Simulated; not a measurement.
SrTe, in the lowest among the structures calculated here: Fm-3m (No. 225), cF8, rock salt type; a = 6.706 Å, b = 6.706 Å, c = 6.706 Å, α = 90.00°, β = 90.00°, γ = 90.00°; Sr 4b (0.500, 0.500, 0.500); Te 4a (0.000, 0.000, 0.000). These are r2SCAN (plane waves to 500 eV, PAW, scalar-relativistic) values and carry that method's errors. Element references, the lowest calculated here: Sr (Fmmm, a slightly distorted fcc cell), Te (P3₁21).

Problem. What formation energy of this Fm-3m form of SrTe from the elements does r2SCAN give?

Solution. -2.05 eV/atom.

Static energies, no anion corrections, no zero-point energy. Values are rounded to 0.01 eV/atom. Spin-orbit coupling is missing from these energies, which matters for elements this heavy. The compounds carry no spin polarisation.
